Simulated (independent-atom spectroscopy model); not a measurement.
# X-ray reflectivity of Ga₂O₃ / Rh / Sc / Si

Calculated: specular X-ray reflectivity by Parratt recursion with Névot-Croce roughness and Henke factors; no beam divergence or background; θ is the grazing angle of incidence, not 2θ. Photon energy 8047.8 eV; layers from the top.

```tsv
layer	density (g/cm³)	thickness (nm)	roughness of its top (nm)
Ga₂O₃	5.35	14.1	0.93
Rh	10.64	6.04	0.32
Sc	2.74	36.6	0.28
Si	2.33	substrate	0.96
```

| θ (°) | log₁₀ R |
| --- | --- |
| 0.07 | 0.00 |
| 0.09 | -0.01 |
| 0.11 | -0.01 |
| 0.13 | -0.01 |
| 0.15 | -0.01 |
| 0.17 | -0.01 |
| 0.19 | -0.01 |
| 0.21 | -0.02 |
| 0.23 | -0.02 |
| 0.25 | -0.02 |
| 0.27 | -0.03 |
| 0.29 | -0.04 |
| 0.31 | -0.06 |
| 0.33 | -0.10 |
| 0.35 | -0.18 |
| 0.37 | -0.40 |
| 0.39 | -0.73 |
| 0.41 | -0.67 |
| 0.43 | -0.54 |
| 0.45 | -0.49 |
| 0.47 | -0.53 |
| 0.49 | -0.62 |
| 0.51 | -0.76 |
| 0.53 | -0.96 |
| 0.55 | -1.19 |
| 0.57 | -1.39 |
| 0.59 | -1.46 |
| 0.61 | -1.43 |
| 0.63 | -1.39 |
| 0.65 | -1.41 |
| 0.67 | -1.49 |
| 0.69 | -1.64 |
| 0.71 | -1.85 |
| 0.73 | -2.14 |
| 0.75 | -2.58 |
| 0.77 | -3.31 |
| 0.79 | -3.80 |
| 0.81 | -3.26 |
| 0.83 | -3.03 |
| 0.85 | -2.98 |
| 0.87 | -3.09 |
| 0.89 | -3.39 |
| 0.91 | -3.84 |
| 0.93 | -3.63 |
| 0.95 | -3.18 |
| 0.97 | -2.88 |
| 0.99 | -2.68 |
| 1.01 | -2.57 |
| 1.03 | -2.54 |
| 1.05 | -2.55 |
| 1.07 | -2.60 |
| 1.09 | -2.67 |
| 1.11 | -2.75 |
| 1.13 | -2.83 |
| 1.15 | -2.89 |
| 1.17 | -2.90 |
| 1.19 | -2.88 |
| 1.21 | -2.85 |
| 1.23 | -2.84 |
| 1.25 | -2.87 |

The reflectivity stays below one half from 0.37° on. Away from its ends the grid shows 5 minima deeper than 0.02 in log₁₀ R, and log₁₀ R is -2.9 at 1.25°. Above the critical angle this step would barely resolve the fastest fringes.
